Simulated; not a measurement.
According to PBE in a plane-wave PAW code, Hf₂Si in the tetragonal phase (I4/mcm; Hf on 8h, Si on 4a) relaxes to a = 6.583 Å, c = 5.194 Å. Its formation energy from the elements is -0.74 eV/atom, with no fitted shifts.

Electronic character: metallic (no gap).

The first step of the workflow began from a Materials Project structure, measured or hypothetical; the Crystallography Open Database copy checked does not list it. Whether it is the stable phase at ambient conditions was not checked. The cell was relaxed with PBE under the symmetry of its start; its stability against distortions is not shown here. No spin polarisation was allowed. The references are the lowest solids computed at this level, not always the standard phases. Scalar-relativistic: spin–orbit coupling is off unless named, which matters more the heavier the elements.

Potentials: the later of the program's two PAW sets.
